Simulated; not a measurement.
The relaxed structure here is a generated cell of Nb: the first start was made by placing the elements on the sites of a structure type, and the end was not matched to a known phase here, so it may be hypothetical. Known forms of Nb include space group No. 229.

The end point of a relaxation of Nb. Space group Pnnm (No. 58). These are r2SCAN (plane waves to 500 eV, PAW, scalar-relativistic) values and carry that method's errors.

```cif
data_Nb6
_chemical_formula_sum 'Nb6'
_space_group_name_H-M_alt 'P 1'
_space_group_IT_number 1
_cell_length_a 2.76103
_cell_length_b 8.31617
_cell_length_c 4.74243
_cell_angle_alpha 90.000
_cell_angle_beta 90.000
_cell_angle_gamma 90.000
loop_
_space_group_symop_operation_xyz
  'x, y, z'
loop_
_atom_site_label
_atom_site_type_symbol
_atom_site_fract_x
_atom_site_fract_y
_atom_site_fract_z
_atom_site_occupancy
Nb1 Nb 0.78064 0.83400 0.00000 1
Nb2 Nb 0.71936 0.33400 0.50000 1
Nb3 Nb 0.28064 0.66600 0.50000 1
Nb4 Nb 0.21936 0.16600 0.00000 1
Nb5 Nb 0.00000 0.50000 0.00000 1
Nb6 Nb 0.50000 0.00000 0.50000 1
```

For Nb, the volume per atom comes out as 18.15 Å³ and the band gap is no gap (metallic). The density of states at the Fermi level is about 1.1 states/eV/atom (0.05 eV Fermi–Dirac broadening, 17×6×10 k-mesh) and the shortest distances comes out as Nb–Nb 2.76 Å. The k-mesh is 17×6×10.

Band energies at high-symmetry points (eV from the Fermi level; labels of this space group; no spin-orbit coupling), from −5 eV up to 2.3 eV:

```csv
point,energies
Γ,-3.97 -3.78 -3.64 -2.79 -2.11 -2.05 -1.35 -1.11 -1.10 -1.09 -1.09 -1.00 -0.99 -0.71 -0.47 0.77 0.93 1.95
X,-3.66 -3.66 -3.46 -3.46 -3.06 -3.06 -1.98 -1.98 -1.62 -1.62 -1.36 -1.36 -0.62 -0.62 -0.08 -0.08
S,-3.76 -3.76 -3.44 -3.44 -2.51 -2.51 -2.50 -2.50 -2.05 -2.05 -1.31 -1.31 -0.04 -0.04 0.05 0.05
Y,-3.22 -3.22 -2.56 -2.56 -1.95 -1.95 -1.66 -1.66 -0.95 -0.95 -0.40 -0.40 0.01 0.01 0.55 0.55 1.59 1.59
Z,-4.32 -4.32 -3.71 -3.71 -3.49 -3.49 -1.73 -1.73 -1.66 -1.66 -1.19 -1.19 -0.33 -0.33 0.25 0.25 0.35 0.35
U,-3.94 -3.94 -2.65 -2.65 -2.43 -2.43 -2.07 -2.07 -2.00 -2.00 -1.10 -1.10 -0.17 -0.17 0.54 0.54 1.26 1.26 1.30 1.30
R,-3.45 -3.45 -3.41 -3.41 -2.84 -2.84 -1.98 -1.98 -1.28 -1.28 -0.94 -0.94 -0.62 -0.62 0.40 0.40 1.65 1.65 1.82 1.82
T,-3.94 -3.94 -3.75 -3.75 -3.63 -3.63 -1.80 -1.80 -1.49 -1.49 -1.21 -1.21 -0.93 -0.93 -0.74 -0.74 1.80 1.80
```

No spin polarisation in the result.

It was reached from a disturbed copy of a P6/mmm (No. 191) cell, against which it lies -0.12 eV/atom.
